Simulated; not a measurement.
Si₂Ge and its competing phases

The calculation used DFT PBE, scalar-relativistic, plane waves, PAW. Settings: cutoff 420 eV, Γ-centred meshes spaced at most about 0.3 Å⁻¹, and about 0.25 Å⁻¹ or finer for metals (2π included), Gaussian smearing. No spin polarisation.

Formation energies are uncorrected and refer to the elements' standard structures at the same level.

All energies are static (0 K, no zero-point motion).

The competitors are the elements and 3 reference phases of this chemical system (from databases or known types: Si7Ge, SiGe, SiGe2), relaxed at the same level; other known phases may be missing.

The candidate was reached from: Si and Ge ordered on hcp sites.

```
Si Ge
1.0
     3.56738    0.00000    0.00000
    -1.78369    3.08944    0.00000
     0.00000    0.00000    9.71392
Si Ge
4 2
Direct
  0.33333 0.66667 0.72775
  0.33333 0.66667 0.41410
  0.66667 0.33333 0.27225
  0.66667 0.33333 0.58590
  0.33333 0.66667 0.10102
  0.66667 0.33333 0.89898
```

Task: Into what would it decompose?

Result: Its formation energy is 0.381 eV/atom. The lowest competing mixture at this composition is this:

```csv
phase,space group,source,share of atoms,ΔE_f (eV/atom)
Si,-,element,0.6667,-0.0007
Ge,-,element,0.3333,-0.0032
```

The lowest database cells of Si (-0.0007) and Ge (-0.0032) lie slightly below the reference, hence the non-zero entries.

The mixture lies at -0.002 eV/atom, and the candidate lies 0.38 eV/atom above it. The candidate matches no cell in the subsets of the Crystallography Open Database and the Materials Project at hand. A phase this far over the hull is unlikely to be made.
